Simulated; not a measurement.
An input:

Input:
```yaml
crystal:
  lattice:
    - [-1.6866924415, 1.6866924415, 2.2461984443]
    - [1.6866924415, -1.6866924415, 2.2461984443]
    - [1.6866924415, 1.6866924415, -2.2461984443]
  atoms:
    - { symbol: In, position: [0.0, 0.0, 0.0] }
kpoints:
  mp_grid: { grid: [17, 17, 17] }
  band_path:
    path:
      - [[0.0, 0.0, 0.0], [0.0, 0.0, 0.5], [0.25, 0.25, 0.25], [0.0, 0.5, 0.0], [0.0, 0.0, 0.0], [0.5, 0.5, -0.5], [0.3909663848, 0.6090336152, -0.3909663848]]  # Γ-X-P-N-Γ-M-S
      - [[-0.3909663848, 0.3909663848, 0.3909663848], [0.0, 0.0, 0.0]]  # S_0-Γ
      - [[0.0, 0.0, 0.5], [-0.2819327695, 0.2819327695, 0.5]]  # X-R
      - [[0.5, 0.5, -0.2819327695], [0.5, 0.5, -0.5]]  # G-M
    npoints: 12
basis: { xc_grid: 2 }
hamiltonian:
  xc: pbesol
  pseudopotentials: { paw: { folder: ./paw }, kind: paw }
scf:
  n_extra_bands: 8
  convergence: { dr2_threshold: 0.0000000001 }
  occupations: { method: gaussian, width: 0.1 }
checkpoint: { write: metal.run }
output:
  forces: true
  stress: true
  eigenvalues: true
  cutoff_correction: 700 eV
  dos:
    e_range: [-15.0, 12.0]
    de: 0.05
    nscf_kmesh: { grid: [26, 26, 26] }
    projected: { site_lists: { cell: [In] } }
```

How many symmetry operations and irreducible k-points will the run report?

16 operations, 405 of 4913 k-points.

With a cutoff of 420 eV, how many plane waves at Γ?

515.

It took around 40 core-seconds (rough) on shared server cores.

Space group I4/mmm (body-centred tetragonal). Its axis ratio c/a = 1.33 departs by over 6 % from that of the usual cell of this phase: another minimum, or an error of the functional. The cell was relaxed with PBEsol under the symmetry of its start; its stability against distortions is not shown here.

Potentials: the earlier of the program's two PAW sets. The files were generated under PBE; for other functionals the program regenerates the frozen cores, and for LDA and PBEsol the local potential too.

The program is a plane-wave DFT code.
